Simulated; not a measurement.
# Is this NiPt₅ stable against decomposition?

These are results of DFT PBE, scalar-relativistic, plane waves, PAW, not measurements. Settings: cutoff 420 eV, Γ-centred meshes spaced at most about 0.3 Å⁻¹, and about 0.25 Å⁻¹ or finer for metals (2π included), Gaussian smearing. Spin is collinear.

The zero of energy is the elements' standard structures at the same level; no fitted shifts are applied.

These are static total energies at zero pressure. For metals, differences of a few meV/atom aren't resolved. Spin–orbit coupling, which can matter for Pt, is left out. Another magnetic order may lie lower.

The competitors are the elements and 3 reference phases of this chemical system (from databases or known types: Ni3Pt, NiPt, NiPt3), relaxed at the same level; other known phases may be missing.

The candidate was reached from: Ni and Pt ordered on fcc sites.

```
CELL_PARAMETERS angstrom
2.77220 0.00000 0.00000
-1.38610 2.40079 0.00000
0.00000 0.00000 13.51530
ATOMIC_POSITIONS crystal
Ni 0.00000 0.00000 0.00000
Pt 0.66667 0.33333 0.67337
Pt 0.00000 0.00000 0.50000
Pt 0.33333 0.66667 0.32663
Pt 0.33333 0.66667 0.84814
Pt 0.66667 0.33333 0.15186
```

**Question.** Is it stable, and against what?

**Answer.** Not stable. Its formation energy is -0.019 eV/atom. The lowest competing mixture at this composition is this:

```
phase      space group             source  share of atoms  ΔE_f (eV/atom)
   Pt                -            element          0.3333           0.000
NiPt3  Pm-3m (No. 221)  Materials Project          0.6667          -0.063
```

The mixture lies at -0.042 eV/atom, and the candidate lies 23 meV/atom above it. The candidate matches no cell in the subsets of the Crystallography Open Database and the Materials Project at hand. That margin is within the range where metastable phases are often made. Whether it is a true minimum wasn't tested by phonons. It carries parallel moments up to 0.9 μB.
